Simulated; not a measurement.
RbH (rock salt, space group No. 225) at seven volumes, DFT-PBEsol with PAW potentials, scaled uniformly. One row is withheld.

```json
[
 {"V (Å³/atom)": "23.667", "P (GPa)": "1.41", "gap on the k-mesh (eV)": "2.60"},
 {"V (Å³/atom)": "24.447", "P (GPa)": "0.87", "gap on the k-mesh (eV)": "2.64"},
 {"V (Å³/atom)": "25.227", "P (GPa)": "0.41", "gap on the k-mesh (eV)": "2.67"},
 {"V (Å³/atom)": "26.007", "P (GPa)": "0.01", "gap on the k-mesh (eV)": "2.69"},
 {"V (Å³/atom)": "26.788", "P (GPa)": "?", "gap on the k-mesh (eV)": "?"},
 {"V (Å³/atom)": "27.568", "P (GPa)": "-0.64", "gap on the k-mesh (eV)": "2.73"},
 {"V (Å³/atom)": "28.348", "P (GPa)": "-0.90", "gap on the k-mesh (eV)": "2.75"}
]
```

Task: Fit the shown pressures and predict the withheld one.

Result: P = (3/2)B₀(x^(7/2) − x^(5/2))[1 + (3/4)(B′ − 4)(x − 1)] with x = (V₀/V)^(2/3). Least squares on the six rows gives V₀ = 26.025 Å³/atom, B₀ = 12.4 GPa, B′ = 3.80. At V = 26.788, x = 0.9809 and P = -0.34 GPa. The run itself gave -0.34 GPa.

Task: Do the same for the gap.

Result: A parabola in y = ln(V/V₀) gives E_g = 2.69 + (0.8)y + (-2)y² eV; at y = 0.0289 that is 2.71 eV. The run gave 2.71 eV.

Space group Fm-3m (rock salt). The first step of the workflow began from a Materials Project structure, measured or hypothetical; the Crystallography Open Database files this formula in space group No. 225, but the cells were not matched. Whether it is the stable phase at ambient conditions was not checked. The PBEsol relaxation kept the symmetry of its start; whether a distortion lowers the energy is not shown. Spin–orbit coupling is left out wherever it is not named.

Potentials: the later of the program's two PAW sets.
